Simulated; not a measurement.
# Cd3TeSe2: balancing the decomposition

The calculation used DFT PBE, scalar-relativistic, plane waves, PAW. Settings: cutoff 420 eV, Γ-centred meshes spaced at most about 0.3 Å⁻¹, and about 0.25 Å⁻¹ or finer for metals (2π included), Gaussian smearing. No spin polarisation.

Energies over the elements count from the elements' standard structures at the same level, with no fitted energy shifts.

Temperature and zero-point effects are left out. These runs have no spin–orbit coupling, which can matter for Te. The reference forms of Se and Te are held partly by dispersion forces, which this level lacks.

A trial structure of Cd3TeSe2 (reached from: Li3PrBi2 type (P-3m1); relaxed: space group P-3m1 (No. 164), a = 4.237 Å, c = 10.235 Å) has a formation energy of 0.009 eV/atom. At its composition the lowest mixture among the elements and 9 reference phases computed alike (others may be missing) consists of these:

| phase | source | ΔE_f (eV/atom) |
| --- | --- | --- |
| CdSe (F-43m) | Materials Project | -0.633 |
| CdTe (F-43m) | COD | -0.464 |

Question: Write the balanced decomposition and find its energy per atom, per formula unit and per mole of formula units.

Answer: Balancing Cd, Te and Se gives Cd3TeSe2 → 2 CdSe + CdTe. The left side holds 6 atoms, and the products take 4/6 (CdSe) and 2/6 (CdTe) of them. The mixture therefore lies at 4/6 × (-0.633) + 2/6 × (-0.464) = -0.577 eV/atom. The reaction energy is -0.577 − (0.009) = -0.586 eV/atom. Times 6 atoms that is -3.516 eV per Cd3TeSe2, and times 96.485 it is -339 kJ per mole of Cd3TeSe2. Decomposition is downhill, so the trial structure is unstable against this mixture.
